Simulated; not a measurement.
## Pt in Fd-3m

Space group Fd-3m, origin choice 1 (No. 227); a = b = c = 5.6878 Å, α = β = γ = 90.00°

```
atom  site  symmetry       x       y       z
----  ----  --------  ------  ------  ------
Pt      8a      -43m  0.0000  0.0000  0.0000
```

In a 2×2×2 supercell of the conventional cell, repeated periodically, the Pt atom at (0.0000, 0.0000, 0.0000) of the first cell is removed; no atom relaxes.

Q: Which space group has the crystal after this change?

A: Cubic, point group -43m (order 24, from 48), Pearson symbol cP63. Sites in one of the equivalent settings:

Space group P-43m (No. 215); a = b = c = 11.3756 Å, α = β = γ = 90.00°

```json
[
 {"atom": "Pt", "site": "12i", "symmetry": "..m", "x": "0.0000", "y": "0.2500", "z": "0.2500"},
 {"atom": "Pt", "site": "12i", "symmetry": "..m", "x": "0.2500", "y": "0.2500", "z": "0.5000"},
 {"atom": "Pt", "site": "4e", "symmetry": ".3m", "x": "0.1250", "y": "0.1250", "z": "0.1250"},
 {"atom": "Pt", "site": "12i", "symmetry": "..m", "x": "0.1250", "y": "0.1250", "z": "0.6250"},
 {"atom": "Pt", "site": "12i", "symmetry": "..m", "x": "0.1250", "y": "0.3750", "z": "0.3750"},
 {"atom": "Pt", "site": "4e", "symmetry": ".3m", "x": "0.6250", "y": "0.6250", "z": "0.6250"},
 {"atom": "Pt", "site": "3d", "symmetry": "-42.m", "x": "0.0000", "y": "0.0000", "z": "0.5000"},
 {"atom": "Pt", "site": "3c", "symmetry": "-42.m", "x": "0.0000", "y": "0.5000", "z": "0.5000"},
 {"atom": "Pt", "site": "1b", "symmetry": "-43m", "x": "0.5000", "y": "0.5000", "z": "0.5000"}
]
```

Cell and atoms are relaxed ones (PBEsol, not spin-polarised, no dispersion term). The cell is a decorated prototype, which may or may not be a known phase. Analysis: spglib and pymatgen, 0.01 Å.
